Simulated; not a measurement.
A geometry of MgB2 away from equilibrium: step 5 of the relaxation of a relaxed MgB2 cell displaced along its unstable phonon at q = (0, 0, ½) of its primitive reciprocal cell (247i cm⁻¹), largest move 0.15 Å. All values below come from PBE (plane waves to 420 eV, PAW, scalar-relativistic). Γ-centred k-mesh 12×12×2 on the run's cell (coarser than for final values), Fermi–Dirac smearing 0.05 eV. The plane waves were selected for a different cell earlier on the path.

```xyz
12
Lattice="3.0857 0.0000 0.0000 -1.5429 2.7422 0.0000 0.0000 0.0000 15.4590" Properties=species:S:1:pos:R:3 pbc="T T T"
B      0.0000     2.2442     0.8395
B      0.0000     1.4605     8.5382
B      1.5429     1.2816     0.8087
B      1.5429     0.4980     8.5690
B      1.5429     1.2816     6.9208
B      1.5429     0.4980    14.6196
B      0.0000     2.2442     6.8900
B      0.0000     1.4605    14.6503
Mg     0.0000     0.3480     2.4493
Mg     0.0000    -0.3480    10.1788
Mg     0.0000     0.3480     5.2802
Mg     0.0000    -0.3480    13.0098
```

Give the Cartesian forces on all atoms (eV/Å).


```json
[
 {"atom": "B1", "Fx": "0.00", "Fy": "0.22", "Fz": "-0.50"},
 {"atom": "B2", "Fx": "0.00", "Fy": "0.04", "Fz": "-0.31"},
 {"atom": "B3", "Fx": "0.00", "Fy": "-0.04", "Fz": "-0.31"},
 {"atom": "B4", "Fx": "0.00", "Fy": "-0.22", "Fz": "-0.50"},
 {"atom": "B5", "Fx": "0.00", "Fy": "-0.04", "Fz": "0.31"},
 {"atom": "B6", "Fx": "0.00", "Fy": "-0.22", "Fz": "0.50"},
 {"atom": "B7", "Fx": "0.00", "Fy": "0.22", "Fz": "0.50"},
 {"atom": "B8", "Fx": "0.00", "Fy": "0.04", "Fz": "0.31"},
 {"atom": "Mg9", "Fx": "0.00", "Fy": "0.00", "Fz": "0.02"},
 {"atom": "Mg10", "Fx": "0.00", "Fy": "0.00", "Fz": "0.02"},
 {"atom": "Mg11", "Fx": "0.00", "Fy": "0.00", "Fz": "-0.02"},
 {"atom": "Mg12", "Fx": "0.00", "Fy": "0.00", "Fz": "-0.02"}
]
```

The path ends in Cmcm (No. 63). No spin polarisation in the result.

The run could not lose the symmetry of its start, so the end can be a saddle point.

Of the parent cell (P6/mmm (No. 191)): The first start was generated by placing the elements on the sites of a structure type. A measured structure of MgB2 has the same space group, P6/mmm (No. 191); the sites were not compared with it.

The end of the path is a generated cell of MgB2: the first start was made by placing the elements on the sites of a structure type, and the end was not matched to a known phase here, so it may be hypothetical. Known forms of MgB2 include space group No. 191.
